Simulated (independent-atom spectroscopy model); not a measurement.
## RbCuCl₃: calculated X-ray and electron spectroscopy data

Density 3.274 g/cm³ (from a DFT-relaxed cell); formula mass 255 g/mol; mass fractions Rb 33.5 %, Cu 24.9 %, Cl 41.7 %.

**X-ray optical constants.** Calculated from Henke scattering factors for independent atoms, n = 1 − δ + iβ; rough below about 100 eV and near edges. The attenuation length counts photoabsorption alone, and no critical angle is given where β exceeds 0.3 δ.

```csv
hν (eV),δ,β,attenuation length (μm),critical angle (°)
196,1.519e-03,4.127e-03,0.122,–
1486.7,2.490e-04,4.268e-05,1.55,1.28
1740,1.739e-04,2.442e-05,2.32,1.07
2270,1.105e-04,2.080e-05,2.09,0.852
2293.2,1.084e-04,2.008e-05,2.14,0.844
2984.3,6.511e-05,1.400e-05,2.36,0.654
9251.7,7.116e-06,4.077e-07,26.2,0.216
12398.4,4.025e-06,1.387e-07,57.4,0.163
```

The total electron density is 0.903 per Å³.

**X-ray fluorescence.** Simulated primary fluorescence of a thick homogeneous sample (Sherman equation, xraylib cascade cross sections); no secondary enhancement or detector response. Only a fixed set of main lines is modelled (Kα, Kβ; from Sc Lℓ, Lη, Lα, Lβ1-4,6,15, Lγ1-3; from Gd Mα and Mβ, which are rough), and Siegbahn partners within 80 eV are merged at their weighted mean. Lines under 1 keV or 0.3 % are left out.

Conditions: 15 keV photons, incidence 30°, take-off 60° from the surface.

```tsv
energy (keV)	assignment	relative intensity	depth (μm)
2.622	Cl Kα1,2	1.3	2.5
8.041	Cu Kα1,2	100.0	18
8.905	Cu Kβ1,3	15.8	21
```

The depth is the 1/e sampling depth of each line in this geometry.

**Photoelectron survey.** Simulated survey. Each area is atoms × Dirac-Hartree-Slater cross section × dipole angular factor (unpolarised light) × TPP-2M mean free path, with flat transmission and tabulated elemental binding energies, so there are no chemical shifts. The TPP-2M gap parameter is set to 0, which shortens the paths if the solid is an insulator. At this photon energy non-dipole terms are ignored and TPP-2M is extrapolated. Listed are full shells bound by more than 14 eV, with kinetic energy above 150 eV and area above 1 % of the strongest (a doublet is listed only if both partners pass the cuts on binding and kinetic energy, and then whole if its stronger partner passes 1 %); Auger lines and the 2s levels of N, O and F are left out, and shallow levels are bands in real solids.

Conditions: photon energy 5414.7 eV, 45° between source and analyser.

| binding energy (eV) | assignment | relative intensity |
| --- | --- | --- |
| 18.0 | Cl 3s | 1.2 |
| 75.1 | Cu 3p3/2 | 2.5 |
| 77.3 | Cu 3p1/2 | 1.4 |
| 112.0 | Rb 3d5/2 | 1.4 |
| 113.0 | Rb 3d3/2 | 1.0 |
| 122.5 | Cu 3s | 3.2 |
| 200.0 | Cl 2p3/2 | 3.6 |
| 202.0 | Cl 2p1/2 | 1.9 |
| 239.1 | Rb 3p3/2 | 8.3 |
| 248.7 | Rb 3p1/2 | 4.5 |
| 270.0 | Cl 2s | 11.3 |
| 326.7 | Rb 3s | 6.7 |
| 932.7 | Cu 2p3/2 | 17.7 |
| 952.3 | Cu 2p1/2 | 9.5 |
| 1096.7 | Cu 2s | 18.4 |
| 1804.0 | Rb 2p3/2 | 45.2 |
| 1864.0 | Rb 2p1/2 | 24.5 |
| 2065.0 | Rb 2s | 27.9 |
| 2822.0 | Cl 1s | 100.0 |

**Core-loss edges.** Simulated for a thin specimen: atoms × partial cross section (first Born approximation, Dirac-Hartree-Slater continuum), single scattering, no white lines or giant resonances. Listed are K, p, d and f edges from 35 to 3200 eV; where a pair is split by more than 0.35 of the window only the lower edge is given, and overlap of windows is ignored.

Conditions: 100 keV beam, collection semi-angle 50 mrad, window 200 eV.

| edge (eV) | assignment | relative intensity | cross section (b) |
| --- | --- | --- | --- |
| 75 | Cu M2,3 | 31.4 | 77300 |
| 112 | Rb M4,5 | 78.5 | 193000 |
| 200 | Cl L2,3 | 100.0 | 82200 |
| 239 | Rb M2,3 | 8.9 | 21900 |
| 933 | Cu L2,3 | 2.1 | 5120 |
| 1804 | Rb L2,3 | 0.44 | 1080 |
| 2822 | Cl K | 0.12 | 103 |
